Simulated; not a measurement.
Formation energies at 0 K from r²SCAN (plane waves, PAW), against the elements in the same set-up, with no fitted corrections:

```tsv
phase	ΔH_f (eV/atom)
Co2Si, Pnma (Si on 4c, Co on 4c, Co on 4c)	-0.315
CoSi2, fluorite or antifluorite type	-0.400
CoSi, P2_13 (Co on 4a, Si on 4a)	-0.479
```

Task: Is CoSi, P2_13 (Co on 4a, Si on 4a) stable against these phases and the elements?

Result: The lowest competing mixture is 0.50 Co2Si + 0.50 CoSi2 (fractions of atoms) at -0.358 eV/atom, so it lies 121 meV/atom below it and is stable within this set. The full set behind this holds at least three quarters of the ordered compounds of these elements in the selection from the Crystallography Open Database that was checked; others could change the result.

Spin orders computed, not proven ground states: Co2Si, Pnma (Si on 4c, Co on 4c, Co on 4c) ferromagnetic. Began spin-polarised and lost the moments: CoSi, P2_13 (Co on 4a, Si on 4a); CoSi2, fluorite or antifluorite type. All cells were relaxed under the symmetry of their starts (and spin orders); stability against distortions was not tested throughout.

Potentials: the later of the program's two PAW sets.

Formation energies count from diamond-type Si and ferromagnetic fcc Co, computed at the same level. Cobalt's ground state is hcp, not fcc; the choice of Co reference shifts the formation energies but not the margin against the Co2Si + CoSi2 mixture.
